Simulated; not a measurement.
# Stress against strain in Na

```
CELL_PARAMETERS angstrom
3.76700 0.00000 0.00000
-1.88350 3.26232 0.00000
0.00000 0.00000 6.15400
ATOMIC_POSITIONS crystal
Na 0.33333 0.66667 0.25000
Na 0.66667 0.33333 0.75000
```

Atoms are numbered in the order listed.

The cell is a measured one (Crystallography Open Database entry 9011000); the temperature and pressure of the measurement aren't taken into account, and nothing was relaxed.

Method: DFT, PBEsol, all-electron LAPW, scalar-relativistic.

Settings: a Γ-centred 13×13×7 k mesh, Fermi–Dirac smearing of 0.05 eV, basis error target 0.25 meV/atom, no spin polarisation.

The strain is applied along the Cartesian axes of the cell as listed (the other components stay zero). Fractional coordinates are held (clamped ions).

σ is the change of stress from the unstrained cell, whose pressure is -0.28 GPa (positive in compression); in σ tension is positive, so slopes are stress–strain coefficients at that pressure. In a metal the k mesh adds noise.

Only quantities that a quadratic follows smoothly over the whole series are listed; rougher ones are left out.

```
εxx = εyy  σzz (GPa)  σxx (GPa)
  -0.0300      -0.22      -0.59
  -0.0200      -0.15      -0.36
  -0.0100      -0.08      -0.17
   0.0000       0.00       0.00
   0.0200       0.16       0.29
   0.0300       0.24       0.41
```

(1) Fit the series and read off the stiffness at zero strain.

(2) One run, at εxx = εyy = 0.0100, is withheld. Predict its row.

Answers

(1) Least-squares fits y = p0 + p1 x + p2 x² to the rows give σzz (GPa): p1 = 7.7, p2 = 13; σxx (GPa): p1 = 16.5, p2 = -100. So C13 + C23 = 8 GPa and C11 + C12 = 17 GPa, for these axes.

(2) The fits give 0.08, 0.16; the run gave 0.08, 0.15.

Timing: 7 timed runs behind this (inputs of 2 atoms) needed 5.7 to 6 s of wall time each (median 5.9 s), on one thread of Arm Neoverse V2 or Intel Xeon 6975P-C (Granite Rapids). Launch command: `dft run input.yaml --threads 1 --pin off --max-ram 3072MiB --backend cpu --events-out ev --progress --plain --runs-dir out`. The hosts were shared, so the times are rough. The program was a development build.
